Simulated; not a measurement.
### Question
Monolayer W2CS2 (M2XT2 MXene (fcc sites)-type, P-3m1 in the vacuum cell, 5 atoms) is relaxed with PBE in a plane-wave PAW code. What in-plane lattice and thickness result?

### Answer
a = 3.277 Å; 5.35 Å between the outermost nuclei.

Electronic character: metallic. Work function: 5.13 eV. Gap with spin–orbit coupling: none. Highest zone-centre frequency: 682 cm⁻¹. Dynamical stability at Γ: no clearly imaginary mode.

The layer was typed in or built on a layer type; whether it exists free-standing was not checked. Symmetry was held in the PBE relaxation. No spin polarisation was allowed. As this level gives no gap, phonon frequencies hold no LO–TO term and depend on the k-mesh and smearing (Fermi–Dirac, 0.1 eV here). Spin–orbit coupling is left out wherever it is not named.

Potentials: the later of the program's two PAW sets.
